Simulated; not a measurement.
Relaxed YPd$_{2}$Si$_{2}$ (space group I4/mmm):

```
CELL_PARAMETERS angstrom
     -2.07704     2.07704     4.98975
      2.07704    -2.07704     4.98975
      2.07704     2.07704    -4.98975
ATOMIC_POSITIONS crystal
  Y  0.00000 0.00000 0.00000
  Si 0.61681 0.61681 0.00000
  Si 0.38319 0.38319 0.00000
  Pd 0.75000 0.25000 0.50000
  Pd 0.25000 0.75000 0.50000
```

Scan: atom 3 (Si, nearest neighbour Si at 2.331 Å; its periodic images, 4.15 Å or more away, move with it) is displaced along Cartesian z, direction (0.000, 0.000, 1.000) in Cartesian axes, by s. The other atoms stay.

Calculation: PBE (plane waves to 420 eV, PAW, scalar-relativistic). k mesh 13×13×13 (Γ-centred), Fermi-Dirac smearing 0.05 eV. E stands for the smeared free energy. Left out: 1 of 11 points, with atoms too close for the PAW data. With partly filled bands, energies and forces of such displacements shift with the k mesh and the smearing. YPd2Si2 is run without spin polarisation. YPd2Si2 was relaxed with its symmetry unable to fall. The zero of ΔE is the undisplaced structure. The last digit holds for this mesh only.

```tsv
s (Å)	ΔE (meV/cell)
-0.700	2247.9
-0.560	1525.9
-0.420	907.1
-0.280	427.0
-0.140	114.3
0.000	0.0
0.140	139.1
0.280	631.3
0.420	withheld
0.560	3511.5
```

Problem. Fit a polynomial form (powers 2, 3, 4) to the given rows and predict ΔE at s = 0.420.

Solution. Least squares on the 9 given rows: ΔE = (6873)·s² + (5698)·s³ + (3530)·s⁴, in meV/cell with s in Å; root-mean-square residual 21.30 meV/cell. At 0.420 the fit gives 1744.4 meV/cell; the calculation gives 1655.3 meV/cell, so the interpolation is off by 89.1 (+5.4 %). The quadratic term alone would give 1212.4 meV/cell.

(For displaced atoms, the force is minus the slope of the energy, and its curvature is a force constant, which sets phonon frequencies.)
